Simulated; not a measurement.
Li3Bi:
```
Li3Bi
1.0
    0.00000     3.35044     3.35044
    3.35044     0.00000     3.35044
    3.35044     3.35044     0.00000
Li Bi
3 1
Cartesian
  5.02566   5.02566   5.02566
  1.67522   1.67522   1.67522
  3.35044   3.35044   3.35044
  0.00000   0.00000   0.00000
```

Relaxed with r²SCAN. Special points in fractions of this cell's reciprocal vectors: Γ (0.000, 0.000, 0.000); X (0.500, 0.000, 0.500); U (0.625, 0.250, 0.625); K (0.375, 0.375, 0.750); L (0.500, 0.500, 0.500); W (0.500, 0.250, 0.750).

Task: List the band energies nearest the valence-band maximum at these points for plane-wave PAW r²SCAN with spin–orbit coupling.

Result: In eV from the valence-band maximum; about four levels below and three above (degenerate sets whole), none deeper than 8.9 eV; points with the same levels are listed once.

```csv
k,below,above
Γ,0.00 0.00 0.00 0.00,1.02 1.02 2.80 2.80 2.80 2.80
X,-3.03 -3.03 -2.45 -2.45,0.20 0.20 2.76 2.76
U,-3.41 -3.41 -2.32 -2.32,1.03 1.03 4.08 4.08
L,-1.86 -1.86 -0.75 -0.75,1.58 1.58 1.99 1.99
W,-3.24 -3.24 -2.94 -2.94,2.33 2.33 3.00 3.00
```

Space group Fm-3m. The first step of the workflow began from a Materials Project structure, measured or hypothetical; the Crystallography Open Database copy checked does not list it. With Li and Bi taken as one species the cell has the higher symmetry Im-3m, so it may be an ordered model of a mixed-site phase. Its standing as an ambient phase is unchecked. The cell was relaxed with r²SCAN under the symmetry of its start; its stability against distortions is not shown here.

Potentials: the later of the program's two PAW sets.
